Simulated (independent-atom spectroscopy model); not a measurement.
# X-ray reflectivity of Ta / Hf / Ag / Cr / SiO₂

Model calculation of the specular X-ray reflectivity by Parratt recursion with Névot-Croce roughness and Henke factors; no beam divergence or background; θ is the grazing angle of incidence, not 2θ. Photon energy 8047.8 eV; layers from the top.

```csv
layer,density (g/cm³),thickness (nm),roughness of its top (nm)
Ta,16.4,4.91,0.2
Hf,11.76,3.27,0.89
Ag,9.37,3.13,0.54
Cr,6.97,9.91,0.4
SiO₂,2.2,substrate,0.15
```

| θ (°) | log₁₀ R |
| --- | --- |
| 0.1 | -0.01 |
| 0.15 | -0.02 |
| 0.2 | -0.03 |
| 0.25 | -0.04 |
| 0.3 | -0.06 |
| 0.35 | -0.08 |
| 0.4 | -0.14 |
| 0.45 | -0.29 |
| 0.5 | -0.41 |
| 0.55 | -0.70 |
| 0.6 | -1.05 |
| 0.65 | -1.03 |
| 0.7 | -1.21 |
| 0.75 | -1.58 |
| 0.8 | -1.68 |
| 0.85 | -1.76 |
| 0.9 | -2.22 |
| 0.95 | -2.61 |
| 1 | -2.23 |
| 1.05 | -2.27 |
| 1.1 | -2.68 |
| 1.15 | -2.79 |
| 1.2 | -2.56 |
| 1.25 | -2.69 |
| 1.3 | -3.09 |
| 1.35 | -2.88 |
| 1.4 | -2.65 |
| 1.45 | -2.76 |
| 1.5 | -3.18 |
| 1.55 | -3.31 |
| 1.6 | -3.10 |
| 1.65 | -3.23 |
| 1.7 | -3.68 |
| 1.75 | -3.50 |
| 1.8 | -3.22 |
| 1.85 | -3.32 |
| 1.9 | -3.78 |
| 1.95 | -3.87 |
| 2 | -3.55 |
| 2.05 | -3.61 |
| 2.1 | -4.02 |
| 2.15 | -3.96 |
| 2.2 | -3.65 |
| 2.25 | -3.70 |
| 2.3 | -4.14 |
| 2.35 | -4.34 |
| 2.4 | -3.94 |
| 2.45 | -3.92 |
| 2.5 | -4.27 |
| 2.55 | -4.43 |
| 2.6 | -4.07 |
| 2.65 | -4.03 |
| 2.7 | -4.41 |
| 2.75 | -4.81 |
| 2.8 | -4.33 |
| 2.85 | -4.21 |
| 2.9 | -4.50 |
| 2.95 | -4.87 |
| 3 | -4.48 |
| 3.05 | -4.35 |

The reflectivity stays below one half from 0.5° on. Away from its ends the grid shows 12 minima deeper than 0.02 in log₁₀ R, and log₁₀ R is -4.3 at 3.05°.
